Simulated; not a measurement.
The end point of a relaxation of Be. Space group P6₃/mmc (No. 194), hcp (Mg type). All values below come from r2SCAN (plane waves to 500 eV, PAW, scalar-relativistic).

Space group P6₃/mmc (No. 194); a = b = 2.263 Å, c = 3.563 Å, α = β = 90.00°, γ = 120.00°

| atom | site | symmetry | x | y | z |
|---|---|---|---|---|---|
| Be | 2d | -6m2 | 0.6667 | 0.3333 | 0.2500 |

- Volume per atom = 7.90 Å³
- Band gap = no gap (metallic)
- Density of states at the Fermi level = about 0.037 states/eV/atom (0.05 eV Fermi–Dirac broadening, 23×23×13 k-mesh)
- Shortest distances = Be–Be 2.21 Å
- k-mesh = 23×23×13

No spin polarisation in the result.

The run could not lose the symmetry of its start.

It was reached from a disturbed copy of a I4₁/amd (No. 141) cell (AFLOW prototype A_tI4_141_a (A5, as in Sn)), against which it lies -0.76 eV/atom.
